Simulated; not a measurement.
A generated cell, not matched to a known phase here, of K3VO4: I-43m (No. 217), cI16; a = b = c = 6.5381 Å, α = β = γ = 90.00°; K 6b (0.000, 0.000, 0.500); O 8c (0.152, 0.152, 0.152); V 2a (0.000, 0.000, 0.000). Method: r2SCAN (plane waves to 500 eV, PAW, scalar-relativistic). Element references, the lowest calculated here: K (C2/m by symmetry search, the ambient body-centred cubic form but for a slight distortion left by the relaxation), V (Im-3m), O (C2/m, ferromagnetic, forced by one molecule a cell; α-O2 is antiferromagnetic); gases are represented by their molecular solids.

Total energies (eV/atom, σ → 0; comparable only within this code, potentials and settings):

```json
[
 {"phase": "K3VO4 (I-43m)", "E (eV/atom)": "-1228.355"},
 {"phase": "K (C2/m, nearly bcc)", "E (eV/atom)": "-1542.479"},
 {"phase": "V (Im-3m)", "E (eV/atom)": "-2917.065"},
 {"phase": "O (C2/m)", "E (eV/atom)": "-566.007"},
 {"phase": "K3V3O8 (P-3m1)", "E (eV/atom)": "-1281.588"}
]
```

Question: What is the formation energy of this I-43m form of K3VO4 from the elements?

Answer: E_f = -1228.355 − [3 × (-1542.479) + 1 × (-2917.065) + 4 × (-566.007)] / 8 = -2.29 eV/atom (-18.3 eV per formula unit).

A lower structure of this composition may exist.

Static energies, no anion corrections, no zero-point energy. Values are rounded to 0.01 eV/atom. Not shown to be the ambient phase of their composition (a lower form may be missing, and a cell relaxed within its start's symmetry can be a saddle point): K3VO4 (I-43m). Spin states reached: non-magnetic, ferromagnetic; non-magnetic ones ran without spin or lost their moments; spin orders were not searched systematically. The d or f electrons are treated with no Hubbard U.
